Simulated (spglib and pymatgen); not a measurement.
A powder of CdF2 is cubic.

Simulated powder pattern, Cu Kα, λ = 1.54184 Å (kinematic, ideal powder, no thermal factors, no anomalous dispersion; the 18 strongest lines at most, above 1 %, up to 2θ = 90°):

| 2θ (°) | I/Imax (%) |
|---|---|
| 28.63 | 100 |
| 33.17 | 21 |
| 47.62 | 62 |
| 56.51 | 42 |
| 59.27 | 6.0 |
| 69.63 | 8.9 |
| 76.95 | 16 |
| 79.34 | 8.3 |
| 88.74 | 18 |

Task: Assign Miller indices and find the cell.

Result: With 1/d² = (h² + k² + l²)/a², the values of sin²θ stand in the ratios 3 : 4 : 8 : 11 : 12 : 16 : 19 : 20 : 24. Centring F, a = 5.4010 Å, b = 5.4010 Å, c = 5.4010 Å, α = 90.00°, β = 90.00°, γ = 90.00°. Lines: 28.63° (111), 33.17° (200), 47.62° (220), 56.51° (311), 59.27° (222), 69.63° (400), 76.95° (331), 79.34° (420), 88.74° (422). The structure behind the pattern has space group Fm-3m (No. 225); the lines alone need not fix it.

The structure is the DFT-relaxed one (GGA, GGA+U or r2SCAN) of Materials Project entry mp-241. (spglib and pymatgen; tolerance 0.01 Å.)
